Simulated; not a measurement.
AlBW:
```yaml
crystal:
  lattice:
    - [1.59575, -6.95825, 0.00000]
    - [1.59575, 6.95825, 0.00000]
    - [0.00000, 0.00000, 3.10211]
  atoms:
    - { symbol: W, position: [0.09000, 0.91000, 0.75000] }
    - { symbol: W, position: [0.91000, 0.09000, 0.25000] }
    - { symbol: Al, position: [0.69972, 0.30028, 0.25000] }
    - { symbol: Al, position: [0.30028, 0.69972, 0.75000] }
    - { symbol: B, position: [0.53431, 0.46569, 0.25000] }
    - { symbol: B, position: [0.46569, 0.53431, 0.75000] }
```

Relaxed with PBEsol. Special points in fractions of this cell's reciprocal vectors: Γ (0.000, 0.000, 0.000); Y (-0.500, 0.500, 0.000); C0 (-0.263, 0.737, 0.000); Σ0 (0.263, 0.263, 0.000); Z (0.000, 0.000, 0.500); A0 (0.263, 0.263, 0.500); E0 (-0.263, 0.737, 0.500); T (-0.500, 0.500, 0.500); S (0.000, 0.500, 0.000); R (0.000, 0.500, 0.500).

Q: List the band energies nearest the Fermi level at these points for PBEsol in a plane-wave PAW code.

A: In eV from the Fermi level; about four levels below and three above (degenerate sets whole), none deeper than 8.9 eV; points with the same levels are listed once.

```tsv
k	below	above
Γ	-4.66 -4.19 -3.15 -0.65	0.04 0.34 1.02
Y	-4.67 -4.46 -4.29 -2.62	0.09 0.30 0.32
C0	-2.70 -2.00 -1.85 -1.20	1.10 1.35 1.76
Z	-3.68 -3.68 -0.12 -0.12	0.34 0.34 2.50 2.50
A0	-2.48 -2.48 -2.10 -2.10	2.47 2.47 2.52 2.52
T	-3.93 -3.93 -0.28 -0.28	0.14 0.14 2.12 2.12
S	-2.51 -2.01 -1.84 -1.21	1.08 1.36 1.38
R	-2.42 -2.42 -2.10 -2.10	2.32 2.32 2.54 2.54
```

Space group Cmcm. The workflow started from an entry of the Crystallography Open Database (COD, 293 K). Whether it is the stable phase at ambient conditions was not checked. The cell was relaxed with PBEsol under the symmetry of its start; its stability against distortions is not shown here. The run is not spin-polarised. Spin–orbit coupling is left out wherever it is not named.

Potentials: the later of the program's two PAW sets.
